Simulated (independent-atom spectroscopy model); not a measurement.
Simulated ion backscattering from a thin film (Rutherford cross sections with L'Ecuyer screening, mean atomic weights, no energy loss or resonances); ideal resolution, and atoms about as light as the ion give no peak. Conditions: 2 MeV ⁴He ions, scattering angle 165°.

Q: Every element of the compound shows at least one peak. Which elements are present, and in what ratio?

| energy (keV) | relative intensity |
| --- | --- |
| 732 | 67.5 |
| 1138 | 100.0 |
| 1335 | 93.8 |

In this model the signal per atom, relative to the largest, is 0.160 for the peak at 732, 0.533 for the peak at 1138, 1.00 for the peak at 1335.

A: K₂Si₄O₉. Assignments: 732 O, 1138 Si, 1335 K. Intensity over signal per atom gives O 67.5/0.160 ≈ 420, Si 100.0/0.533 ≈ 190, K 93.8/1.00 ≈ 94, in the ratio 9 : 4 : 2.
